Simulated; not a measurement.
FeO (rock salt, Fm-3m) at seven volumes, HSE06 in a plane-wave PAW code, scaled uniformly. One row is withheld.

```tsv
V (Å³/atom)	P (GPa)
8.748	24.73
9.036	15.11
9.325	6.95
9.613	0.02
9.902	-5.82
10.190	?
10.478	-15.08
```

Fit the shown pressures and predict the withheld one.

P = (3/2)B₀(x^(7/2) − x^(5/2))[1 + (3/4)(B′ − 4)(x − 1)] with x = (V₀/V)^(2/3). Least squares on the six rows gives V₀ = 9.615 Å³/atom, B₀ = 212 GPa, B′ = 4.44. At V = 10.190, x = 0.9620 and P = -10.83 GPa. The run itself gave -10.82 GPa.

The HSE06 relaxation kept the symmetry of its start. Spin order of the final state: ferromagnetic, chosen from 3 collinear starts compared with r²SCAN (ties went to the first, and starts can fall back to one state), not a proven ground state. Textbook magnetic order: antiferromagnetic. Other orbital occupations within this spin state were not tried. The hybrid run found no gap on a 10×10×10 k-mesh, whereas real FeO is an insulator, so the fitted V₀, B₀ and B′ belong to this ferromagnetic metallic state and not to FeO's ground state.

Potentials: the later of the program's two PAW sets.
